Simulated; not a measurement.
**B₆P: computed property card**

B6P:
```
CELL_PARAMETERS angstrom
      2.98472     1.72323     3.92951
     -2.98472     1.72323     3.92951
      0.00000    -3.44646     3.92951
ATOMIC_POSITIONS crystal
  B  0.18382 0.71754 0.18382
  B  0.81618 0.28246 0.81618
  B  0.18382 0.18382 0.71754
  B  0.81618 0.81618 0.28246
  B  0.71754 0.18382 0.18382
  B  0.28246 0.81618 0.81618
  B  0.01324 0.32623 0.01324
  B  0.98676 0.67377 0.98676
  B  0.01324 0.01324 0.32623
  B  0.98676 0.98676 0.67377
  B  0.32623 0.01324 0.01324
  B  0.67377 0.98676 0.98676
  P  0.40505 0.40505 0.40505
  P  0.59495 0.59495 0.59495
```

Space group R-3m (No. 166); conventional cell a = b = 5.969 Å, c = 11.789 Å, α = β = 90.00°, γ = 120.00°.

Method: PBEsol (plane waves, PAW). Structure relaxed to zero pressure with the same functional. Other levels are named where they apply.

### Cell and energy

```
Quantity                                                       Value
-----------------------------------------------------  -------------
Volume per atom                                              8.66 Å³
Density                                                   2.62 g/cm³
Formation energy from the elements (no fitted shifts)  -0.29 eV/atom
```

### Electronic structure

```
Item                                                                                                                Result
----------------------------  --------------------------------------------------------------------------------------------
Band gap                                                                             2.39 eV (smallest direct gap 2.42 eV)
Valence-band maximum          off the standard path, at k = (-0.010, -0.010, 0.245) in fractions of the reciprocal vectors
Conduction-band minimum                                                                        at L (3 equivalent valleys)
Electron effective mass                                                              0.19, 0.55, 1.0 mₑ (principal values)
Hole effective mass                                                                  0.36, 0.75, 7.2 mₑ (principal values)
HSE06 gap on the PBEsol cell                                                                                       3.25 eV
```

### Mechanics

```
Quantity                                                                                                    Value
--------------------------------------------  -------------------------------------------------------------------
Bulk modulus (Birch–Murnaghan fit)                                                                        204 GPa
Pressure derivative B′                                                                                        3.6
Elastic constants (relaxed ions, GPa)         C11 = 476, C12 = 95.5, C13 = 77.3, C14 = -6.2, C33 = 404, C44 = 197
Mechanical stability                                                       stable (all eigenvalues of C positive)
Hill bulk and shear moduli                                                                        205 and 190 GPa
Young's modulus                                                                                           436 GPa
Poisson's ratio                                                                                              0.15
Debye temperature from the elastic constants                                                               1350 K
```

### Dielectric response

```
Quantity                                                                        Value
--------------------------------------------------------  ---------------------------
Electronic dielectric constant ε∞ (DFPT)                    7.61 (xx = yy), 7.62 (zz)
Static dielectric constant ε0 (ions relaxed, cell fixed)    7.79 (xx = yy), 8.17 (zz)
Born charges (a third of the trace)                       B -0.22 to -0.10, P +0.96 e
```

### Phonons

```
Quantity                                                                  Result
--------------------------------------------------  ----------------------------
Highest zone-centre frequency (without LO–TO term)                    1055 cm^-1
Zone-centre stability                                     no imaginary mode at Γ
Dynamical stability on the path                     stable (no imaginary branch)
Zero-point energy                                                 126.7 meV/atom
Vibrational entropy at 300 K                              6.5 J/(K·mol of atoms)
```

The workflow started from a Materials Project entry (that database holds measured and hypothetical structures alike); the Crystallography Open Database copy checked does not list it. Its standing as an ambient phase is unchecked. The cell was relaxed with PBEsol under the symmetry of its start. The references are the lowest solids computed at this level, not always the standard phases.

Potentials: the earlier of the program's two PAW sets. The files were generated under PBE; for other functionals the program regenerates the frozen cores, and for LDA and PBEsol the local potential too.
